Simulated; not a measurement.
The relaxed structure here is a generated cell of P: the first start was made by placing the elements on the sites of a structure type, and the end was not matched to a known phase here, so it may be hypothetical. Known forms of P include space group No. 64.

The end point of a relaxation of P. Calculation: PBEsol (plane waves to 420 eV, PAW, scalar-relativistic).

```cif
data_P2
_chemical_formula_sum 'P2'
_space_group_name_H-M_alt 'P 1'
_space_group_IT_number 1
_cell_length_a 3.43760
_cell_length_b 3.43760
_cell_length_c 3.43760
_cell_angle_alpha 120.006
_cell_angle_beta 120.006
_cell_angle_gamma 89.989
loop_
_space_group_symop_operation_xyz
  'x, y, z'
loop_
_atom_site_label
_atom_site_type_symbol
_atom_site_fract_x
_atom_site_fract_y
_atom_site_fract_z
_atom_site_occupancy
P1 P 0.73616 0.73616 0.00000 1
P2 P 0.26384 0.26384 0.00000 1
```

Q: Determine the symmetry and give the standard cell with its independent sites.

A: Space group I4/mmm (No. 139); a = b = 3.437 Å, c = 4.862 Å, α = β = γ = 90.00°

```csv
atom,site,symmetry,x,y,z
P,4e,4mm,0.0000,0.0000,0.2638
```

Q: Give the shortest distances between elements (the closest pairs, up to four, under 3.6 Å).

A: P–P 2.30 Å.

```json
{
 "volume_per_atom": "14.36 Å³",
 "density": "3.58 g/cm³",
 "band_gap": "no gap (metallic)",
 "Density of states at the Fermi level": "about 0.35 states/eV/atom (0.05 eV Fermi–Dirac broadening, 19×19×19 k-mesh)"
}
```

No spin polarisation in the result.

The run could not lose the symmetry of its start, so the end can be a saddle point.

It was reached from a disturbed copy of a Pm-3m (No. 221) cell (simple cubic type). The two lie so close in energy that the k-mesh decides which comes out lower, so no order is given.
